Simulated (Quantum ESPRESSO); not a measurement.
Field gradients of Sr2ZnWO6 from a PBE PAW density (pw.x of a modified build of Quantum ESPRESSO, JTH datasets) with the all-electron reconstruction of Petrilli and co-workers, 22.5 Ha, k-mesh 5×5×5 through Γ:

```
Sr2WZnO6
1.0
    0.00000     3.99517     4.11624
    3.99517     0.00000     4.11624
    3.99517     3.99517     0.00000
Sr Zn W O
2 1 1 6
Direct
  0.75000   0.75000   0.75000
  0.25000   0.25000   0.25000
  0.50000   0.50000   0.50000
  0.00000   0.00000   0.00000
  0.76389   0.76389   0.23611
  0.23611   0.23611   0.76389
  0.24113   0.75887   0.75887
  0.75887   0.24113   0.24113
  0.75887   0.24113   0.75887
  0.24113   0.75887   0.24113
```
The cell was made here from a computed Materials Project entry: strained by +2 % along the cube axis and by -1 % across it, atoms relaxed (PBE without dispersion, pw.x of Quantum ESPRESSO, symmetry kept). The parent is Sr2ZnWO6 in Fm-3m; whether this form has been observed was not checked. Stability against distortions was not tested. The run has no spin polarisation.

Vzz is the sum of three terms, each taken along its main axis: the smooth valence density, the ions (nucleus and frozen core) with the augmentation charges of all other spheres, and the all-electron minus smooth density in the atom's own sphere. The split hangs on the datasets.  Cores are frozen. Against all-electron runs on small test molecules, this scheme's |Vzz| missed by +4 % on Zn, −2 to +6 % on O. W had no test against all-electron runs. Spin–orbit coupling is left out, a limit on W.

```tsv
site	smooth valence density	ions and other spheres	own sphere	Vzz (a.u.)
Zn (atom 3)	0.050	-0.054	___	___
W (atom 4)	0.011	-0.011	___	___
O1 (atoms 5, 6)	-0.248	0.315	___	___
O2 (atoms 7, 8, 9, 10)	-0.281	0.353	___	___
```

Task: Complete the blanks.

Result: 
- Zn (atom 3), own sphere: 0.333
- Zn (atom 3), Vzz (a.u.): 0.329
- W (atom 4), own sphere: 0.418
- W (atom 4), Vzz (a.u.): 0.419
- O1 (atoms 5, 6), own sphere: 0.160
- O1 (atoms 5, 6), Vzz (a.u.): 0.227
- O2 (atoms 7, 8, 9, 10), own sphere: 0.169
- O2 (atoms 7, 8, 9, 10), Vzz (a.u.): 0.242
